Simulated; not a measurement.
## Computed properties of TaN

TaN:
```xyz
6
Lattice="4.2297 0.0000 0.0000 0.0000 4.2297 0.0000 0.0000 0.0000 4.2297" Properties=species:S:1:pos:R:3 pbc="T T T"
Ta     0.0000     2.1148     2.1148
N      2.1148     0.0000     0.0000
Ta     2.1148     2.1148     0.0000
N      0.0000     2.1148     0.0000
Ta     2.1148     0.0000     2.1148
N      0.0000     0.0000     2.1148
```

Space group Pm-3m (No. 221); conventional cell a = 4.230 Å, b = 4.230 Å, c = 4.230 Å, α = 90.00°, β = 90.00°, γ = 90.00°.

Method: DFT-r²SCAN with PAW potentials. Geometry: relaxed at this level of theory. Other levels are named where they apply.

**Cell and energy**

* **Volume per atom**: 12.61 Å³
* **Density**: 12.83 g/cm³
* **Formation energy from the elements (no fitted shifts)**: -0.83 eV/atom

**Electronic structure**

Electronic character: metallic (no gap)
Density of states at the Fermi level: 0.81 states/eV per atom (mean over ±0.08 eV)
Gap with spin–orbit coupling: none (metallic)

**Mechanics**

Bulk modulus (Birch–Murnaghan fit): 293 GPa
Pressure derivative B′: 4.0
Elastic constants (relaxed ions, GPa): C11 = 422, C12 = 230, C44 = 49.1
Mechanical stability: stable (all eigenvalues of C positive)
Hill bulk and shear moduli: 294 and 64.4 GPa
Young's modulus: 180 GPa
Poisson's ratio: 0.40
Debye temperature from the elastic constants: 324 K

**Charges**

* **Bader charges**: Ta +1.61, N -1.61 e

The start of the workflow was typed in or built on a structure type; neither database checked (COD, Materials Project) lists it. It is not the phase usual at ambient conditions, which is hexagonal (ε-TaN). The r²SCAN relaxation kept the symmetry of its start; its stability against distortions is not shown here. The run is not spin-polarised. As this level gives no gap, shear constants depend on the k-mesh and smearing (Fermi–Dirac, 0.1 eV here). The references are the lowest solids computed at this level, not always the standard phases (solids in place of the gases). Scalar-relativistic: spin–orbit coupling is off unless named, which matters more the heavier the elements.

Potentials: the later of the program's two PAW sets.
